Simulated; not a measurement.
Consider the following.

hypothetical BeTe (rock salt), conventional cell a = b = c = 5.3701 Å, α = β = γ = 90.00°. The calculation uses the primitive cell of 2 atoms, to which meshes and values per cell refer.

The cubic crystal is stretched along [111] and shrunk across it; the ratio is the stretch along the axis over the stretch across it, 1 for the crystal above. The volume and, as far as symmetry lets them, the atoms relax at each ratio.

The numbers are results of r2SCAN (plane waves to 500 eV, PAW, scalar-relativistic), not measurements. Energies are extrapolated to zero smearing. Meshes differ from point to point; differences under 0.01 eV/atom mean nothing. k meshes: 14×14×14, 15×15×15, 16×16×16. BeTe was placed on the rocksalt prototype; in this space group it isn't among the measured cells at hand, so it is a hypothetical phase, unless it forms under other conditions; the measured ambient cells at hand have space group No. 216. BeTe was relaxed with its symmetry unable to fall. Spin-orbit coupling is left out, though Te is heavy. ΔE is measured from the cubic cell at ratio 1.

The scan covers ratio from 0.440 to 1.240 in 17 points.

**Question.** Which structure does the crystal take at the ratio 1/2?

**Answer.** CsCl type, Pm-3m (No. 221).

**Question.** How far does the structure at ratio 1/2 lie above (+) or below (−) the one at ratio 1?

**Answer.** 0.74 eV/atom.

(A scan under strain: stresses follow from slopes of the energy per volume, elastic moduli from its curvatures.)
